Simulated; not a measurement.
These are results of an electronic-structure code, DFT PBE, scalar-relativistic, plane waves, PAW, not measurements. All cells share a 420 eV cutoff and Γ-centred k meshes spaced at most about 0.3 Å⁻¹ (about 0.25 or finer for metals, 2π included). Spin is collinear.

Energies over the elements count from the elements' standard structures at the same level, with no fitted energy shifts.

All energies are static (0 K, no zero-point motion). The k mesh leaves some 4 meV/atom of noise in the energy of each metallic cell. The magnetic state reached may not be the lowest.

The competitors are the elements and 3 reference phases of this chemical system (from databases or known types: Cu3Ni, CuNi, CuNi3), relaxed at the same level; other known phases may be missing.

Question: Find a crystal containing Cu and Ni that lies within 0.1 eV/atom of the hull of database phases or under it, and is metallic.

Answer: CuNi2, space group P-3m1 (No. 164), at 0.029 eV/atom against the elements, with no gap on its mesh. Cu has 9 Cu at 2.50–2.58 Å and 3 Ni at 2.55 Å; Ni on its first site is surrounded by 9 Ni at 2.49–2.50 Å and 3 Cu at 2.55 Å; around Ni on its second site lie 12 Ni at 2.49–2.50 Å.

```cif
data_structure
_symmetry_space_group_name_H-M 'P 1'
_symmetry_Int_Tables_number 1
_cell_length_a 2.5035
_cell_length_b 2.5035
_cell_length_c 12.4115
_cell_angle_alpha 90.000
_cell_angle_beta 90.000
_cell_angle_gamma 120.000
_cell_volume 67.37
loop_
_atom_site_label
_atom_site_type_symbol
_atom_site_fract_x
_atom_site_fract_y
_atom_site_fract_z
_atom_site_occupancy
Cu1 Cu 0.33333 0.66667 0.08600 1
Cu2 Cu 0.66667 0.33333 0.91400 1
Ni1 Ni 0.33333 0.66667 0.74522 1
Ni2 Ni 0.33333 0.66667 0.41819 1
Ni3 Ni 0.66667 0.33333 0.25478 1
Ni4 Ni 0.66667 0.33333 0.58181 1
```

The lowest competing mixture:

| phase | space group | source | share of atoms | ΔE_f (eV/atom) |
| --- | --- | --- | --- | --- |
| Cu | - | element | 0.3333 | -0.0001 |
| Ni | - | element | 0.6667 | -0.0004 |

The lowest database cells of Cu (-0.0001) and Ni (-0.0004) lie slightly below the reference, hence the non-zero entries.

The candidate lies 29 meV/atom above it. The candidate matches no cell in the subsets of the Crystallography Open Database and the Materials Project at hand. Such a margin is small enough for a metastable phase. Whether it is a true minimum wasn't tested by phonons. It carries parallel moments up to 0.6 μB. The answer needn't be unique; the calculation gave this one.
